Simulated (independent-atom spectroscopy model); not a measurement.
**Sr₂CoCl₂O₂: neutron scattering length density**

Material: Sr₂CoCl₂O₂, density 4.497 g/cm³ (from a DFT-relaxed cell). Computed from tabulated neutron scattering lengths and cross sections; absorption goes as the wavelength, and magnetic scattering is left out.

Input settings:

```yaml
task: "neutron"
elements: ["Sr", "Co", "Cl", "O"]
counts: [2, 1, 2, 2]
density: 4.497   # g/cm^3
wavelength: 6.0   # A
hydrogen: "none present"
```

Wavelength 6 Å.

```
Scattering length density                                : 3.80 × 10⁻⁶ Å⁻²
Critical q                                               : 0.0138 Å⁻¹
Absorption coefficient                                   : 2.86 cm⁻¹
Incoherent coefficient                                   : 0.125 cm⁻¹
N × coherent cross section (no crystal structure)        : 0.359 cm⁻¹
1/e length, absorption and incoherent                    : 3.35 mm
X-ray scattering length density at Cu Kα (rₑNΣf₁, Henke) : 34.1 × 10⁻⁶ Å⁻²
```
